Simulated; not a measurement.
SbOsSe in space group P2_1/c (No. 14; Sb on 4e, Os on 4e, Se on 4e) at seven volumes, DFT-r²SCAN with PAW potentials, shape and atoms relaxed at each. One row is withheld.

```tsv
V (Å³/atom)	P (GPa)	gap on the k-mesh (eV)
18.343	?	?
18.948	10.53	1.37
19.552	4.80	1.32
20.157	0.00	1.27
20.762	-4.01	1.21
21.366	-7.34	1.17
21.971	-10.10	1.12
```

Question: Fit the shown pressures and predict the withheld one.

Answer: P = (3/2)B₀(x^(7/2) − x^(5/2))[1 + (3/4)(B′ − 4)(x − 1)] with x = (V₀/V)^(2/3). Least squares on the six rows gives V₀ = 20.156 Å³/atom, B₀ = 146 GPa, B′ = 5.05. At V = 18.343, x = 1.0649 and P = 17.47 GPa. The run itself gave 17.38 GPa.

Question: Do the same for the gap.

Answer: A parabola in y = ln(V/V₀) gives E_g = 1.27 + (-1.7)y + (0)y² eV; at y = -0.0943 that is 1.43 eV. The run gave 1.42 eV.

The workflow started from a Materials Project entry (that database holds measured and hypothetical structures alike); the Crystallography Open Database copy checked does not list it. Its standing as an ambient phase is unchecked. The r²SCAN relaxation kept the symmetry of its start; whether a distortion lowers the energy is not shown. The run is not spin-polarised. Spin–orbit coupling is left out wherever it is not named.

Potentials: the later of the program's two PAW sets.
